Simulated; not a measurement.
# SiGe: strain energy, fitted

SiGe, P6_3mc, a = 3.943 Å, c = 6.510 Å. The structure is a Materials Project entry; whether it is the stable form wasn't checked. The program: PBE, PAW, 420 eV, Γ-centred 12×12×6 mesh on 4 atoms, Gaussian smearing 0.02 eV; no spin polarisation. Series: equal strain along all axes, cell held, atoms relaxed; x is the strain in per cent. y is the free energy over the unstrained cell, V0 = 21.913 Å³/atom.

| x (%) | y (meV/atom) |
| --- | --- |
| -3.0 | ? |
| -2.0 | 19.80 |
| -1.0 | 4.83 |
| 0.0 | 0.00 |
| 1.0 | 4.29 |
| 2.0 | 16.74 |
| 3.0 | 36.48 |

Question: Fit y = c2 x² + c3 x³ to the other rows, turn c2 into a modulus, and predict the missing energy.

Answer: Least squares on the rows shown. y = 4.5839 x² − 0.17923 x³. In eV per unit strain² c2 is 45.84; the stiffness is B for this strain (E = 9/2 B V0 ε², shape held): 2 × 45.84 × 160.2 / (9 × 21.913) = 74 GPa. The unstrained cell keeps some stress along the strain, worth a slope of -0.11 meV/atom per %, which the form leaves out. At x = -3.0 the fit asked for gives 46.09 meV/atom. The run gave 46.02 meV/atom, so the fit is 0.07 meV/atom too high, within the rms miss on the fitted rows (0.10 meV/atom).

Cost: 14 of the runs behind this (inputs of 4 atoms) took 12 to 25 s of wall time each (median 22 s), on one thread of Arm Neoverse V2. For example: PBE single point, 12 s; PBE relaxation (6 runs), 22 to 25 s each. This isn't a like-for-like benchmark. The hosts were shared, so the times are rough. The program was a development build.
